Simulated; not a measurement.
Values for one crystal, relaxed and computed with PBEsol in a plane-wave PAW code; other levels are named.

| Item | Result |
|---|---|
| Volume per atom | 16.72 Å³ |
| Electronic character | metallic (no gap) |
| Mechanical stability | stable (all eigenvalues of C positive) |
| Elastic constants (relaxed ions, GPa) | C11 = 168, C12 = 104, C13 = 83.1, C33 = 199, C44 = 38.8 |
| Hill bulk and shear moduli | 119 and 38.6 GPa |
| Bulk modulus (Birch–Murnaghan fit) | 1190 kbar |
| Young's modulus | 105 GPa |

**Question.** Which compound is it?
A. Os, hcp (Mg type)
B. Ti, hcp (Mg type)
C. Ru, hcp (Mg type)
D. Tl, hcp (Mg type)

**Answer.** B, Ti, hcp (Mg type)

Space group P6_3/mmc (hcp (Mg type)). The cell was relaxed with PBEsol under the symmetry of its start; of distortions, only those at the zone centre were tested. The run is not spin-polarised. As this level gives no gap, shear constants depend on the k-mesh and smearing (Fermi–Dirac, 0.1 eV here). On the denser mesh and wider smearing of the elastic run this cell carries a stress of 0.3 GPa.

Potentials: the earlier of the program's two PAW sets. The files were generated under PBE; for other functionals the program regenerates the frozen cores, and for LDA and PBEsol the local potential too.
